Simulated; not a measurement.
InF3:
```yaml
crystal:
  lattice:
    - [2.69851, 1.55798, 4.83140]
    - [-2.69851, 1.55798, 4.83140]
    - [0.00000, -3.11597, 4.83140]
  atoms:
    - { symbol: In, position: [0.50000, 0.50000, 0.50000] }
    - { symbol: In, position: [0.00000, 0.00000, 0.00000] }
    - { symbol: F, position: [0.37309, 0.75000, 0.12691] }
    - { symbol: F, position: [0.62691, 0.25000, 0.87309] }
    - { symbol: F, position: [0.12691, 0.37309, 0.75000] }
    - { symbol: F, position: [0.87309, 0.62691, 0.25000] }
    - { symbol: F, position: [0.75000, 0.12691, 0.37309] }
    - { symbol: F, position: [0.25000, 0.87309, 0.62691] }
```

Relaxed with PBEsol. Independent-particle spectrum: no excitons, no local fields, no scissors shift; 0.1 eV broadening; ε₁ of the summed bands alone.

### Question
Tabulate the dielectric function from PBEsol in a plane-wave PAW code.

### Answer


| E (eV) | ε₁ xx | ε₂ xx | ε₁ zz | ε₂ zz |
|---|---|---|---|---|
| 0.0 | 2.18 | 0.00 | 2.19 | 0.00 |
| 0.4 | 2.19 | 0.00 | 2.19 | 0.00 |
| 0.8 | 2.19 | 0.00 | 2.19 | 0.00 |
| 1.2 | 2.20 | 0.00 | 2.21 | 0.00 |
| 1.6 | 2.22 | 0.00 | 2.22 | 0.00 |
| 2.0 | 2.25 | 0.00 | 2.25 | 0.00 |
| 2.4 | 2.28 | 0.00 | 2.28 | 0.00 |
| 2.8 | 2.32 | 0.00 | 2.32 | 0.00 |
| 3.2 | 2.37 | 0.00 | 2.37 | 0.00 |
| 3.6 | 2.45 | 0.00 | 2.45 | 0.00 |
| 4.0 | 2.56 | 0.00 | 2.56 | 0.00 |
| 4.4 | 2.81 | 0.03 | 2.82 | 0.01 |
| 4.8 | 3.04 | 0.41 | 2.92 | 0.47 |
| 5.2 | 2.88 | 0.73 | 2.80 | 0.64 |
| 5.6 | 2.73 | 0.88 | 2.74 | 0.75 |
| 6.0 | 2.61 | 0.96 | 2.69 | 0.85 |
| 6.4 | 2.53 | 1.03 | 2.66 | 0.94 |
| 6.8 | 2.49 | 1.10 | 2.69 | 1.07 |
| 7.2 | 2.44 | 1.23 | 2.56 | 1.48 |
| 7.6 | 2.30 | 1.52 | 2.28 | 1.59 |
| 8.0 | 1.87 | 1.57 | 1.96 | 1.57 |
| 8.4 | 1.63 | 1.33 | 1.79 | 1.41 |
| 8.8 | 1.49 | 1.14 | 1.64 | 1.46 |
| 9.2 | 1.71 | 0.85 | 1.66 | 1.09 |
| 9.6 | 1.65 | 0.91 | 1.47 | 1.06 |
| 10.0 | 2.08 | 0.62 | 1.92 | 0.85 |
| 10.4 | 2.46 | 1.16 | 2.36 | 1.38 |
| 10.8 | 2.49 | 1.88 | 1.76 | 2.15 |
| 11.2 | 1.25 | 2.07 | 0.99 | 1.60 |
| 11.6 | 1.06 | 1.63 | 1.12 | 1.14 |
| 12.0 | 0.75 | 1.39 | 1.19 | 1.33 |

### Question
From ε at 4.5 eV (xx: 2.90 + 0.10i), find n, k, the normal reflectivity and the absorption coefficient.

### Answer
n = 1.70, k = 0.029, R = 7 %, α = 2kE/ħc = 13000 cm⁻¹.

With all bands, ε∞ without local fields is 2.44 (xx = yy), 2.44 (zz). DFPT, with local fields, gives 2.34 (xx = yy), 2.39 (zz).

Space group R-3c. The workflow started from a Materials Project entry (that database holds measured and hypothetical structures alike); the Crystallography Open Database files this formula in space group No. 167, but the cells were not matched. Its standing as an ambient phase is unchecked. The PBEsol relaxation kept the symmetry of its start; whether a distortion lowers the energy is not shown. Spin–orbit coupling is left out wherever it is not named.

Potentials: the later of the program's two PAW sets.
